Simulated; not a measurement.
AlPt:
```
CELL_PARAMETERS angstrom
      4.86790     0.00000     0.00000
      0.00000     4.86790     0.00000
      0.00000     0.00000     4.86790
ATOMIC_POSITIONS crystal
  Al 0.84419 0.84419 0.84419
  Al 0.65581 0.15581 0.34419
  Al 0.34419 0.65581 0.15581
  Al 0.15581 0.34419 0.65581
  Pt 0.15406 0.15406 0.15406
  Pt 0.34594 0.84594 0.65406
  Pt 0.65406 0.34594 0.84594
  Pt 0.84594 0.65406 0.34594
```

Relaxed with PBEsol. Special points in fractions of this cell's reciprocal vectors: Γ (0.000, 0.000, 0.000); X (0.000, 0.500, 0.000); M (0.500, 0.500, 0.000); R (0.500, 0.500, 0.500); X1 (0.500, 0.000, 0.000).

Q: List the band energies nearest the Fermi level at these points for PBEsol in a plane-wave PAW code.

A: In eV from the Fermi level; about four levels below and three above (degenerate sets whole), none deeper than 8.9 eV; points with the same levels are listed once.

| k | below | above |
|---|---|---|
| Γ | -1.75 -1.75 -1.75 -0.21 -0.21 -0.21 | 4.23 4.23 4.23 |
| X | -1.51 -1.51 -0.70 -0.70 | 1.24 1.24 2.73 2.73 |
| M | -2.42 -2.42 -2.21 -2.21 | 0.35 0.35 1.31 1.31 |
| R | -0.81 -0.81 -0.81 -0.81 | 6.51 6.51 6.51 6.51 |

Space group P2_13. The first step of the workflow began from a Materials Project structure, measured or hypothetical; the Crystallography Open Database copy checked does not list it. This is the ordered, chiral FeSi (B20) structure type; with Al and Pt taken as one species the cell would come close to the higher symmetry Pa-3. Whether it is the stable phase at ambient conditions was not checked. Symmetry was held in the PBEsol relaxation; its stability against distortions is not shown here. No spin polarisation was allowed. Scalar-relativistic: spin–orbit coupling is off unless named, which matters more the heavier the elements.

Potentials: the earlier of the program's two PAW sets. The files were generated under PBE; for other functionals the program regenerates the frozen cores, and for LDA and PBEsol the local potential too.
